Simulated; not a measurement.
ZnS:
Space group R3m, hexagonal axes (No. 160); a = 3.740 Å, b = 3.740 Å, c = 27.603 Å, α = 90.00°, β = 90.00°, γ = 120.00°

```tsv
atom	site	symmetry	x	y	z
Zn	3a	3m	0.0000	0.0000	0.0000
Zn	3a	3m	0.0000	0.0000	0.2223
Zn	3a	3m	0.0000	0.0000	0.4446
S	3a	3m	0.0000	0.0000	0.0832
S	3a	3m	0.0000	0.0000	0.5278
S	3a	3m	0.0000	0.0000	0.3054
```
(The calculation used a cell of 6 atoms; values per cell refer to that cell.)

Relaxed with LDA.

Task: Decompose the optical modes at the zone centre into irreducible representations, and say which are infrared and Raman allowed.

Result: Point group 3m: Γ_opt = 5A1 + 5E. Infrared: A1, E. Raman: A1, E.

Task: Assign frequencies (DFPT, LDA in a plane-wave PAW code; without the LO–TO term).

Result: E 65, E 66, A1 176, A1 177, A1 290, E 293, E 297, E 301, A1 347, A1 348 cm⁻¹.

The workflow started from a Materials Project entry (that database holds measured and hypothetical structures alike); the Crystallography Open Database files this formula in space group No. 160, but the cells were not matched. It is not the phase usual at ambient conditions (space group No. 186, 216). The cell was relaxed with LDA under the symmetry of its start; of distortions, only those at the zone centre were tested.

Potentials: the later of the program's two PAW sets.
